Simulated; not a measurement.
# rocksalt-structured NaAt, explained

Level of theory: DFT, r²SCAN, scalar-relativistic, no spin polarisation; plane waves to 600 eV with PAW datasets, Γ-centred 6×6×6 mesh, 0.05 eV Gaussian smearing; PAW files: the program's generated set soft_2.

The start was a prototype's sites filled with these elements, not a measured cell.

The relaxed structure (symmetry read at 0.01 Å). The structure is cubic, space group Fm-3m (No. 225). The conventional cell has a = 6.657 Å, b = 6.657 Å, c = 6.657 Å, α = 90.00°, β = 90.00°, γ = 90.00°. Na (site symmetry m-3m) is surrounded by 6 At at 3.33 Å. Around At (site symmetry m-3m) lie 6 Na at 3.33 Å. (Shells end 15 % past the nearest neighbour.)

Results at this level of theory:

| Quantity | Value |
| --- | --- |
| Volume | 36.88 Å³/atom |
| Band gap | 3.20 eV |
| Smallest direct gap | 3.20 eV |
| Bader charges | Na 0.86; At -0.86 e |
| Formation energy from the elements (0 K, uncorrected) | -1.28 eV/atom |
| Bulk modulus (Birch–Murnaghan) | 15.4 GPa |
| Pressure derivative B0′ | 4.8 |
| Shear modulus (Hill) | 8.8 GPa |
| Young's modulus | 22 GPa |
| Poisson's ratio | 0.26 |
| Elastically stable | yes |

Question: Should it be a metal or an insulator?

Answer: Formal charges Na⁺, At⁻ balance and leave closed shells on every ion, so a band insulator is expected, and the gap is 3.20 eV.

It is direct, 3.20 eV. Within 0.6 eV of the edges the projected states are 100 % At 6p at the top of the valence band and 75 % Na 3s at the bottom of the conduction band. The lowest excitation takes an electron from At back to Na, as in ionic insulators.

Bader charges against formal ones: Na +0.86 (+1), At −0.86 (−1). The cations give up 86 % of the formal charge; Bader charges stay under formal ones because the anions' density reaches into the cations' basins, though a share this high marks a strongly ionic bond.

Question: How stiff is it, in energy terms?

Answer: B0·V0 = 15.4 GPa × 36.91 Å³ = 3.55 eV/atom sets the scale: near the minimum ΔE ≈ ½ B0 V0 x², with x = V/V0 − 1, and a pressure of 0.15 GPa squeezes the volume by about 1 %. At the ends of the curve: x = −4.1 % predicts 2.9 meV/atom and the run gives 3.2; x = +6.9 % predicts 8.5 meV/atom and the run gives 7.5. The curve is steeper than the parabola on the compressed side and flatter on the expanded side: the bulk modulus rises with pressure.

Question: Which Debye temperature follows from the elastic moduli?

Answer: K = 15.4 GPa and G = 8.8 GPa (Hill). With a density of 5.245 g/cm³ (mean mass 116.5 u, 36.88 Å³/atom), K = 15.45 and G = 8.75 GPa from the unrounded constants, v_l = √((K + 4G/3)/ρ) = 2270 m/s and v_t = √(G/ρ) = 1290 m/s. The mean [(1/v_l³ + 2/v_t³)/3]^(−1/3) is 1440 m/s, and θ_D = (ħ/k_B)(6π²/V)^(1/3) v_m ≈ 128 K, with V the volume an atom.

Kohn–Sham gaps of semilocal functionals lie under measured ones, often by a third or more. Spin–orbit coupling, which matters for such heavy elements, is left out. The cutoff lies a little under the one recommended for one of the datasets.

Wall-clock times with 2 atoms in the input, where recorded: r2SCAN single point (6 runs), 2.7 to 11 s each; r2SCAN elastic-constant run, 23 s. They ran on 2 threads (processor not recorded). The times give a sense of scale, and aren't a controlled comparison. The program was a development build.
